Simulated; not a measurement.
## ZnGaNO, first-principles data

ZnGaNO:
```yaml
crystal:
  lattice:
    - [3.24267, 0.00000, 0.00000]
    - [-1.62133, 2.80823, 0.00000]
    - [0.00000, 0.00000, 5.25816]
  atoms:
    - { symbol: Ga, position: [0.33333, 0.66667, 0.02199] }
    - { symbol: N, position: [0.33333, 0.66667, 0.37322] }
    - { symbol: Zn, position: [0.66667, 0.33333, 0.47196] }
    - { symbol: O, position: [0.66667, 0.33333, 0.88598] }
```

Space group P3m1 (No. 156); conventional cell a = 3.243 Å, b = 3.243 Å, c = 5.258 Å, α = 90.00°, β = 90.00°, γ = 120.00°.

Method: PBEsol (plane waves, PAW). Geometry: relaxed at this level of theory. Other levels are named where they apply.

Cell and energy:

```json
{
  "volume_per_atom": "11.97 Å³",
  "density": "5.73 g/cm³",
  "Formation energy from the elements (no fitted shifts)": "-0.75 eV/atom"
}
```

Electronic structure:

```json
{
 "electronic_character": "metallic (no gap)",
 "Density of states at the Fermi level": "0.19 states/eV per atom (mean over ±0.08 eV)",
 "Gap with spin–orbit coupling": "none (metallic)"
}
```

Mechanics:

```json
{
  "Bulk modulus (Birch–Murnaghan fit)": "125 GPa",
  "Pressure derivative B′": "6.9"
}
```

Phonons:

```json
{
  "highest_zone_centre_frequency": "81.3 meV",
  "zone_centre_stability": "no imaginary mode at Γ"
}
```

The start of the workflow was typed in or built on a structure type; the Crystallography Open Database copy checked does not list it. Its standing as an ambient phase is unchecked. The cell was relaxed with PBEsol under the symmetry of its start. As this level gives no gap, phonon frequencies hold no LO–TO term and depend on the k-mesh and smearing (Fermi–Dirac, 0.1 eV here). The references are the lowest solids computed at this level, not always the standard phases (solids in place of the gases). Scalar-relativistic: spin–orbit coupling is off unless named, which matters more the heavier the elements.

Potentials: the earlier of the program's two PAW sets. The files were generated under PBE; for other functionals the program regenerates the frozen cores, and for LDA and PBEsol the local potential too.
